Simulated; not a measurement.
GeSe:
```cif
data_Ge4Se4
_chemical_formula_sum 'Ge4 Se4'
_space_group_name_H-M_alt 'Pnma'
_space_group_IT_number 62
_space_group_name_Hall '-P 2ac 2n'
_cell_length_a 10.62937
_cell_length_b 3.83309
_cell_length_c 4.20016
_cell_angle_alpha 90.000
_cell_angle_beta 90.000
_cell_angle_gamma 90.000
loop_
_atom_site_label
_atom_site_type_symbol
_atom_site_symmetry_multiplicity
_atom_site_Wyckoff_symbol
_atom_site_fract_x
_atom_site_fract_y
_atom_site_fract_z
_atom_site_occupancy
Ge1 Ge 4 c 0.11945 0.25000 0.10534 1
Se1 Se 4 c 0.35638 0.25000 0.00800 1
```

Relaxed at zero pressure with DFT-LDA with PAW potentials.

Q: The volume is raised by 6 % and shape and atoms relax at that volume. What pressure results, and how do the axes share the change?

A: -1.9 GPa; a 2.4 %, b 0.6 %, c 2.9 %; the energy rises by 8 meV/atom.

Q: Give the new structure.

A: 
Space group Pnma (No. 62); a = 10.8885 Å, b = 3.8550 Å, c = 4.3215 Å, α = β = γ = 90.00°

```
atom  site  symmetry       x       y       z
----  ----  --------  ------  ------  ------
Ge      4c       .m.  0.1244  0.2500  0.1148
Se      4c       .m.  0.3553  0.2500  0.0081
```

The phase is kept; no other phase was compared at this pressure.

Symmetry was held in the LDA relaxation; of distortions, only those at the zone centre were tested. A crystal of weakly bound layers computed without a dispersion correction: the cell and the soft elastic constants depend strongly on that.

Potentials: the later of the program's two PAW sets.
